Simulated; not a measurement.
## WO$_{3}$: vacancy hop by nudged elastic band

Input:

```yaml
crystal:
  lattice:
    - [3.63140493, 6.28977785, 0.0]
    - [-3.63140493, 6.28977785, 0.0]
    - [0.0, 0.0, 7.7604]
  atoms:
    - { symbol: W, position: [0.49896567, 0.49871345, -0.00019054] }
    - { symbol: W, position: [0.49766007, 0.0023172, 9.067e-05] }
    - { symbol: W, position: [-0.0005348, 0.50500244, -0.00404986] }
    - { symbol: O, position: [0.5071357, 0.49654881, 0.25615366] }
    - { symbol: O, position: [0.50085404, -5.809e-05, 0.25047076] }
    - { symbol: O, position: [-0.00170322, 0.50004476, 0.25452075] }
    - { symbol: O, position: [0.20940774, 0.21678624, 0.00440979] }
    - { symbol: O, position: [0.78630318, 0.42754612, -0.00126095] }
    - { symbol: O, position: [0.57237594, 0.21581826, -0.00337905] }
    - { symbol: O, position: [0.78785853, 0.78606606, 0.00157755] }
    - { symbol: O, position: [0.21450407, 0.57672361, 0.00033972] }
    - { symbol: O, position: [0.42143877, 0.79328783, -0.00089943] }
    - { symbol: W, position: [0.49531779, 0.00331398, 0.49774537] }
    - { symbol: W, position: [-0.00029913, 0.50237642, 0.49959238] }
    - { symbol: O, position: [0.50139278, 0.49749492, 0.7494879] }
    - { symbol: O, position: [0.49868503, 0.00334732, 0.75193034] }
    - { symbol: O, position: [0.00080187, 0.49848413, 0.75194079] }
    - { symbol: O, position: [0.21078249, 0.20926437, 0.49864738] }
    - { symbol: O, position: [0.78751927, 0.42797892, 0.49889006] }
    - { symbol: O, position: [0.57751148, 0.20872616, 0.50265102] }
    - { symbol: O, position: [0.78490619, 0.78535182, 0.50297128] }
    - { symbol: O, position: [0.21471389, 0.58059195, 0.50053209] }
    - { symbol: O, position: [0.42886971, 0.78290207, 0.49749255] }
kpoints:
  mp_grid: { grid: [2, 2, 2] }
magnetization:
  spin_polarized: false
scf:
  occupations: { method: gaussian, width: 0.1 }
hamiltonian:
  pseudopotentials: { kind: paw }
  xc: pbe
basis:
  ecutwfc: 420
neb:
  images: 3
  relax_end_points: true
  climbing: true
  f_tol: 0.05
  max_iterations: 40
  order_check: false
  final_atoms:
    - { symbol: W, position: [0.49896567, 0.49871345, -0.00019054] }
    - { symbol: W, position: [0.49766007, 0.0023172, 9.067e-05] }
    - { symbol: W, position: [-0.0005348, 0.50500244, -0.00404986] }
    - { symbol: O, position: [0.5071357, 0.49654881, 0.25615366] }
    - { symbol: O, position: [0.50085404, -5.809e-05, 0.25047076] }
    - { symbol: O, position: [-0.00170322, 0.50004476, 0.25452075] }
    - { symbol: O, position: [0.20940774, 0.21678624, 0.00440979] }
    - { symbol: O, position: [0.78630318, 0.42754612, -0.00126095] }
    - { symbol: O, position: [0.57237594, 0.21581826, -0.00337905] }
    - { symbol: O, position: [0.78785853, 0.78606606, 0.00157755] }
    - { symbol: O, position: [0.21450407, 0.57672361, 0.00033972] }
    - { symbol: O, position: [0.42143877, 0.79328783, -0.00089943] }
    - { symbol: W, position: [0.49531779, 0.00331398, 0.49774537] }
    - { symbol: W, position: [0.49573213, 0.50273339, 0.50397924] }
    - { symbol: O, position: [0.50139278, 0.49749492, 0.7494879] }
    - { symbol: O, position: [0.49868503, 0.00334732, 0.75193034] }
    - { symbol: O, position: [0.00080187, 0.49848413, 0.75194079] }
    - { symbol: O, position: [0.21078249, 0.20926437, 0.49864738] }
    - { symbol: O, position: [0.78751927, 0.42797892, 0.49889006] }
    - { symbol: O, position: [0.57751148, 0.20872616, 0.50265102] }
    - { symbol: O, position: [0.78490619, 0.78535182, 0.50297128] }
    - { symbol: O, position: [0.21471389, 0.58059195, 0.50053209] }
    - { symbol: O, position: [0.42886971, 0.78290207, 0.49749255] }
```

Launch command:

```bash
dft run input.yaml --threads 4 --pin off --max-ram 8192MiB --backend cpu --events-out ev --progress --plain --runs-dir out
```

Origin of the cell: a database entry, scaled a little.

The cell is 1×1×2 cells of WO3 with one W taken out; atom 14 (W) hops into the empty site, 3.60 Å away before the end points are relaxed. All atoms were shaken by about 0.02 Å first.

Output (shortened):

```
Warning: neb: disabling space-group detection — the band's intermediate images generally break the endpoint symmetry, so no spatial operation reduces the k-mesh or symmetrises the density, ex […]
Pseudopotentials: kind: paw
Pseudopotential: W, paw, valence charge 14, recommended cutoff 420 eV (normal), W.paw
Pseudopotential: O, paw, valence charge 6, recommended cutoff 420 eV (normal), O.paw
Functional definition: PBE
  exchange = pbe_x(kappa = kappa, mu = beta*pi^2/3)
  correlation = pbe_c(beta = beta)
parallel-image band execution: 3 concurrent image workers
NEB image 0
Crystal: 23 atoms, lattice volume = 354.506 Å³
Basis set: ecut = 420 eV, 6901 PW (Γ), exchange–correlation on 100×100×108 points (8 copies of the dense FFT grid, shifted against one another)
Bands: 112, of which v1, the nominal top of the filled ones, is band 89 counted from 1 (88 counted from 0)
[… 6 lines left out …]
Initial density: superposition of atomic densities (neutral atoms: chi_scale 0, normalization atom), corrected by the library's trained network
Functional: x = pbe(κ = 0.804, μ = 0.219515), c = pbe(β = 0.066725)
SCF iter   1: F=—  HF=-62124.607115 eV  Δρ=2.54e-2  dr2=1.57e0  defer=62
SCF iter   2: F=—  HF=-62124.627762 eV  Δρ=3.08e-2  dr2=2.02e0  defer=95
SCF iter   3: F=—  HF=-62124.446046 eV  Δρ=4.56e-3  dr2=4.89e-2  defer=95
[… 10 lines left out …]
SCF iter  14: F=—  HF=-62124.440085 eV  Δρ=9.29e-6  dr2=4.11e-7  defer=74
SCF iter  15: F=—  HF=-62124.440085 eV  Δρ=6.15e-6  dr2=2.05e-7  defer=74
SCF iter  16: F=-62124.440085 eV  HF=-62124.440085 eV  Δρ=4.01e-6  dr2=8.47e-8
Error: Image 0 of the NEB, an end point, was to be relaxed (`neb.relax_end_points`), and it reached no minimum within its limit of steps. Relax that end point by itself, and run the band from […]
  atom  22  O     -0.001015    -0.000934     0.000646
  atom  23  O     -0.004204    -0.001266     0.000888
  max |Σ_I F_I| component: 1.66e-4 eV/Å
  k-point 0: bands = ["-70.7349", "-70.6601", "-70.3895", "-70.2403", "-70.1881", "-35.0538", "-35.0303", "-35.0091", "-34.9730", "-34.9403", "-34.9370", "-34.9100", "-34.7253", "-34.7151", " […]
  k-point 1: bands = ["-70.7349", "-70.6601", "-70.3895", "-70.2403", "-70.1881", "-35.0534", "-35.0293", "-35.0088", "-34.9716", "-34.9402", "-34.9369", "-34.9099", "-34.7253", "-34.7151", " […]
  k-point 2: bands = ["-70.7349", "-70.6601", "-70.3895", "-70.2403", "-70.1881", "-35.0444", "-35.0106", "-34.9976", "-34.9841", "-34.9436", "-34.9402", "-34.9284", "-34.7272", "-34.6930", " […]
  k-point 7: bands = ["-70.7349", "-70.6601", "-70.3895", "-70.2403", "-70.1881", "-35.0533", "-35.0284", "-35.0042", "-34.9714", "-34.9402", "-34.9329", "-34.9075", "-34.7253", "-34.7151", " […]
Error: Image 0 of the NEB, an end point, was to be relaxed (`neb.relax_end_points`), and it reached no minimum within its limit of steps. Relax that end point by itself, and run the band from […]
```

The run did not converge.

Caveats: no moments, though an odd count or open d shells may carry them; no spin-orbit coupling, though heavy elements are present; the k mesh is coarse if the cell is a metal; a small cell with a neutral vacancy and no spin, whose shape can make like sites unlike; the cell is held at a rescaled volume, and strain moves barriers; the hop was drawn among near neighbours and need not be the easiest path; few images and a loose tolerance, and neither the top nor the ends were tested for their order.

The run took 4.2 min on 4 threads of Arm Neoverse V1 (shared host), peak memory 1.3 GiB, from the program's own first density.
